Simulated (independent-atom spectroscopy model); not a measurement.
Simulated survey. Each area is atoms × Dirac-Hartree-Slater cross section × dipole angular factor (unpolarised light) × TPP-2M mean free path, with flat transmission and tabulated elemental binding energies, so there are no chemical shifts. The TPP-2M gap parameter is set to 0, which shortens the paths if the solid is an insulator. At this photon energy non-dipole terms are ignored and TPP-2M is extrapolated. Listed are full shells bound by more than 14 eV, with kinetic energy above 150 eV and area above 1 % of the strongest (a doublet is listed only if both partners pass the cuts on binding and kinetic energy, and then whole if its stronger partner passes 1 %); Auger lines and the 2s levels of N, O and F are left out, and shallow levels are bands in real solids. Conditions: photon energy 2984.3 eV, 90° between source and analyser; density 13.087 g/cm³.

Q: Which composition gives this spectrum?

```
binding energy (eV)  relative intensity
               50.9                16.0
               55.7                 8.6
               73.5                 7.3
               87.1                10.1
               94.6                 3.5
              117.8                19.4
              122.2                15.5
              136.0                 3.3
              335.2                49.3
              340.5                34.8
              385.0                50.5
              405.7                36.1
              532.3                89.4
              559.9                46.8
              609.5                33.4
              671.6                43.7
              720.5                14.4
              846.2                11.5
             2389.0               100.0
             2485.0                61.0
```

In this model the signal per atom, relative to the largest, is 0.298 for the peak at 532.3, 1.00 for the peak at 2389.0.

A. Tl₂Pd
B. TlPd₃
C. Tl₉Pd₁₃
D. TlPd₂

A: B. Assignments: 50.9 Pd 4p3/2, 55.7 Pd 4p1/2, 73.5 Tl 5p3/2, 87.1 Pd 4s, 94.6 Tl 5p1/2, 117.8 Tl 4f7/2, 122.2 Tl 4f5/2, 136.0 Tl 5s, 335.2 Pd 3d5/2, 340.5 Pd 3d3/2, 385.0 Tl 4d5/2, 405.7 Tl 4d3/2, 532.3 Pd 3p3/2, 559.9 Pd 3p1/2, 609.5 Tl 4p3/2, 671.6 Pd 3s, 720.5 Tl 4p1/2, 846.2 Tl 4s, 2389.0 Tl 3d5/2, 2485.0 Tl 3d3/2. Intensity over signal per atom gives Pd 89.4/0.298 ≈ 300, Tl 100.0/1.00 ≈ 100, in the ratio 3 : 1.
